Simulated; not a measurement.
CeAs:
```
CELL_PARAMETERS angstrom
      0.00000     2.93918     2.93918
      2.93918     0.00000     2.93918
      2.93918     2.93918     0.00000
ATOMIC_POSITIONS crystal
  Ce 0.00000 0.00000 0.00000
  As 0.50000 0.50000 0.50000
```
Starting moments (μB, in the order of the atoms Ce As): 0.6 0.0.

Relaxed with PBEsol. Special points in fractions of this cell's reciprocal vectors: Γ (0.000, 0.000, 0.000); X (0.500, 0.000, 0.500); U (0.625, 0.250, 0.625); K (0.375, 0.375, 0.750); L (0.500, 0.500, 0.500); W (0.500, 0.250, 0.750).

Task: List the band energies nearest the Fermi level at these points for plane-wave PAW PBEsol.

Result: In eV from the Fermi level; about four levels below and three above (degenerate sets whole), none deeper than 8.9 eV; points with the same levels are listed once.

```
k                      below                     above
---  -----------------------  ------------------------
Γ ↑  -1.03 -1.03 -1.03 -0.05            0.42 0.42 0.42
X ↑  -1.73 -1.10 -1.06 -1.06            0.19 0.22 0.23
U ↑  -2.56 -1.86 -1.75 -0.16            0.14 0.21 0.24
L ↑        -4.19 -2.56 -2.56            0.00 0.15 0.15
W ↑        -2.59 -1.87 -1.87  0.04 0.04 0.23 0.24 0.24
Γ ↓        -0.86 -0.86 -0.86       0.45 0.69 0.69 0.69
X ↓  -1.67 -0.95 -0.95 -0.95       0.48 0.55 0.58 0.58
U ↓        -2.49 -1.79 -1.71            0.07 0.47 0.52
L ↓        -4.12 -2.53 -2.53            0.40 0.43 0.43
W ↓        -2.56 -1.79 -1.79       0.33 0.33 0.55 0.55
```

Space group Fm-3m (rock salt). The workflow started from an entry of the Crystallography Open Database (COD). Its standing as an ambient phase is unchecked. The cell was relaxed with PBEsol under the symmetry of its start; whether a distortion lowers the energy is not shown. The final state is ferromagnetic, chosen from 3 collinear starts compared on coarse meshes (ties went to the first, and starts can fall back to one state), not a proven ground state. The 4f shell is in the valence, and the state reached may lie above the lowest one. No Hubbard U is applied. Scalar-relativistic: spin–orbit coupling is off unless named, which matters more the heavier the elements.

Potentials: the later of the program's two PAW sets.
